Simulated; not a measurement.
Zr₂C (P4/nmm), relaxed and computed with several functionals (plane waves, PAW).

```csv
functional,a (Å),c (Å),V (Å³/atom),ΔH_f (eV/atom),B₀ by P(V) fit (GPa)
PBEsol,3.602,6.904,14.93,-0.01,169
PBE,3.648,6.966,15.45,0.07,155
r²SCAN,[?],[?],[?],[?],[?]
```

Task: What belongs in the gaps?

Result: 
- r²SCAN, a (Å): 3.634
- r²SCAN, c (Å): 6.980
- r²SCAN, V (Å³/atom): 15.36
- r²SCAN, ΔH_f (eV/atom): 0.00
- r²SCAN, B₀ by P(V) fit (GPa): 162

Constructed cells (a structure type filled with these elements, in neither database checked): Zr2C, P4/nmm (Zr on 2a, Zr on 2c, C on 2c). All cells were relaxed under the symmetry of their starts (and spin orders); stability against distortions was not tested throughout. Rows with no word on spin ran without spin polarisation. Spin–orbit coupling is left out wherever it is not named.

Potentials: the earlier of the program's two PAW sets. The files were generated under PBE; for other functionals the program regenerates the frozen cores, and for LDA and PBEsol the local potential too.

The program is a plane-wave DFT code.

Formation energies count from the lowest solids of the elements computed at the same level, not from gases.
